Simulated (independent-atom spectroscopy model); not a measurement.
## Angle-resolved photoemission from 0.82 nm C on SrTiO₃

Simulated: angle-resolved photoelectron peak ratio of a uniform film on a substrate, with effective attenuation lengths from TPP-2M inelastic mean free paths (nominal band gaps) corrected for elastic scattering by the single-scattering albedo, Dirac-Hartree-Slater cross sections, magic-angle geometry in the dipole approximation. Angles are from the surface normal. Film C (2.04 g/cm³) on SrTiO₃ (5.12 g/cm³), photon energy 9251.7 eV, peaks C 1s (film) and Ti 1s (substrate).

Attenuation lengths: 16.1 nm for the film peak in the film, 8.50 nm for the substrate peak in the film and 5.83 nm in the substrate.

The ratio is R = R∞·[1 − exp(−d/(L_f cos θ))]/exp(−d/(L_s cos θ)), with L_f and L_s the first two lengths and R∞ = 0.08670 the ratio of the bulk signals, which holds the third.

```
emission angle (°)  film/substrate ratio
                 0               0.00475
                10               0.00483
                20               0.00508
                30               0.00555
                40               0.00634
                45               0.00692
                50               0.00769
                55               0.00874
```
